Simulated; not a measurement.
B6P:
```
CELL_PARAMETERS angstrom
      2.98472     1.72323     3.92951
     -2.98472     1.72323     3.92951
      0.00000    -3.44646     3.92951
ATOMIC_POSITIONS crystal
  B  0.18382 0.71754 0.18382
  B  0.81618 0.28246 0.81618
  B  0.18382 0.18382 0.71754
  B  0.81618 0.81618 0.28246
  B  0.71754 0.18382 0.18382
  B  0.28246 0.81618 0.81618
  B  0.01324 0.32623 0.01324
  B  0.98676 0.67377 0.98676
  B  0.01324 0.01324 0.32623
  B  0.98676 0.98676 0.67377
  B  0.32623 0.01324 0.01324
  B  0.67377 0.98676 0.98676
  P  0.40505 0.40505 0.40505
  P  0.59495 0.59495 0.59495
```

Cartesian axes are those of the cell as given.

Question: Give the high-frequency dielectric tensor and the Born effective charge tensors of the independent atoms from DFPT, PBEsol (plane waves, PAW).

Answer: 
ε∞:
```
7.61  0.00  0.00
0.00  7.61  0.00
0.00  0.00  7.62
```
Z* of atom 1 (B), rows: field, columns: displacement, in e:
```
 0.04  -0.32   0.12
-0.32  -0.33  -0.07
 0.27  -0.16  -0.38
```
Z* of atom 7 (B), rows: field, columns: displacement, in e:
```
-0.06  -0.14  -0.19
-0.14  -0.22   0.11
-0.32   0.18  -0.01
```
Z* of atom 13 (P), rows: field, columns: displacement, in e:
```
0.86  0.00  0.00
0.00  0.86  0.00
0.00  0.00  1.16
```

Space group R-3m. The workflow started from a Materials Project entry (that database holds measured and hypothetical structures alike); the Crystallography Open Database copy checked does not list it. Whether it is the stable phase at ambient conditions was not checked. The cell was relaxed with PBEsol under the symmetry of its start; its stability against distortions is not shown here.

Potentials: the earlier of the program's two PAW sets. The files were generated under PBE; for other functionals the program regenerates the frozen cores, and for LDA and PBEsol the local potential too.
